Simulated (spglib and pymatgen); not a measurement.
```cif
data_H2Ca2Cl2
_chemical_formula_sum 'Ca2 H2 Cl2'
_space_group_name_H-M_alt 'P4/nmm :1'
_space_group_IT_number 129
_space_group_name_Hall 'P 4ab 2ab -1ab'
_cell_length_a 3.81668
_cell_length_b 3.81668
_cell_length_c 6.90281
_cell_angle_alpha 90.000
_cell_angle_beta 90.000
_cell_angle_gamma 90.000
loop_
_space_group_symop_operation_xyz
  'x, y, z'
  '-y+1/2, x+1/2, z'
  '-x, -y, z'
  'y+1/2, -x+1/2, z'
  'x+1/2, -y+1/2, -z'
  '-y, -x, -z'
  '-x+1/2, y+1/2, -z'
  'y, x, -z'
  '-x+1/2, -y+1/2, -z'
  'y, -x, -z'
  'x+1/2, y+1/2, -z'
  '-y, x, -z'
  '-x, y, z'
  'y+1/2, x+1/2, z'
  'x, -y, z'
  '-y+1/2, -x+1/2, z'
loop_
_atom_site_label
_atom_site_type_symbol
_atom_site_symmetry_multiplicity
_atom_site_Wyckoff_symbol
_atom_site_fract_x
_atom_site_fract_y
_atom_site_fract_z
_atom_site_occupancy
Ca1 Ca 2 c 0.50000 0.00000 0.19208 1
H1 H 2 a 0.00000 0.00000 0.00000 1
Cl1 Cl 2 c 0.00000 0.50000 0.34716 1
```

Q: How many optical modes are there at Γ, of which symmetry, and which show in IR and Raman spectra?

A: Point group 4/mmm, 6 atoms in the primitive cell, 18 modes. Γ = 2A1g + B1g + 3Eg + 3A2u + 3Eu. Acoustic: A2u + Eu. IR active: 2A2u + 2Eu. Raman active: 2A1g + B1g + 3Eg. Silent: none. (Labels as in phonopy's character tables, standard setting.)

Coordinates from mp-23859 of the Materials Project (computed, not measured). By spglib and pymatgen, symprec 0.01 Å.
